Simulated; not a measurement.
## TeO$_{2}$, first-principles data

TeO2:
```xyz
12
Lattice="4.4344 0.0000 0.0000 0.0000 4.8838 0.0000 0.0000 0.0000 8.7817" Properties=species:S:1:pos:R:3 pbc="T T T"
Te     1.6914     0.1580     5.2909
Te     0.5258     4.7258     0.9001
Te     3.9086     2.2839     3.4908
Te     2.7430     2.5999     7.8816
O      3.4319     0.6994     4.7409
O      3.2197     4.1844     0.3501
O      1.2147     1.7425     4.0408
O      1.0025     3.1413     8.4316
O      0.7569     3.6785     2.4157
O      1.4603     1.2053     6.8065
O      2.9741     3.6472     6.3660
O      3.6775     1.2366     1.9752
```

Space group P2_12_12_1 (No. 19); conventional cell a = 4.434 Å, b = 4.884 Å, c = 8.782 Å, α = β = γ = 90.00°.

Method: the unnamed program at the r²SCAN level (PAW). Geometry: relaxed at this level of theory. Other levels are named where they apply.

### Cell and energy

```yaml
volume_per_atom: 15.85 Å³
density: 5.57 g/cm³
Formation energy from the elements (no fitted shifts): -1.03 eV/atom
```

### Electronic structure

```yaml
band_gap: 3.50 eV (indirect)
valence_band_maximum: on the Γ–X line, 23 % of the way from Γ (k = -0.115, 0.000, 0.000 in fractions of the reciprocal vectors)
conduction_band_minimum: off the standard path, at k = (0.365, 0.312, 0.000) in fractions of the reciprocal vectors
smallest_direct_gap_on_the_standard_path: 3.72 eV
electron_effective_mass: 0.48, 0.79, 0.93 mₑ (principal values)
hole_effective_mass: 2.8, 3.5, 5.1 mₑ (principal values)
HSE06 gap on the r²SCAN cell: 4.26 eV
Gap with spin–orbit coupling: 3.37 eV
```

### Mechanics

```yaml
Bulk modulus (Birch–Murnaghan fit): 26.7 GPa
Pressure derivative B′: 7.2
```

### Charges

```yaml
bader_charges: Te +2.45, O -1.22 e
```

The workflow started from a Materials Project entry (that database holds measured and hypothetical structures alike); the Crystallography Open Database files this formula in space group No. 19, but the cells were not matched. Its standing as an ambient phase is unchecked. The cell was relaxed with r²SCAN under the symmetry of its start; its stability against distortions is not shown here. The references are the lowest solids computed at this level, not always the standard phases (solids in place of the gases). Scalar-relativistic: spin–orbit coupling is off unless named, which matters more the heavier the elements.

Potentials: the earlier of the program's two PAW sets.
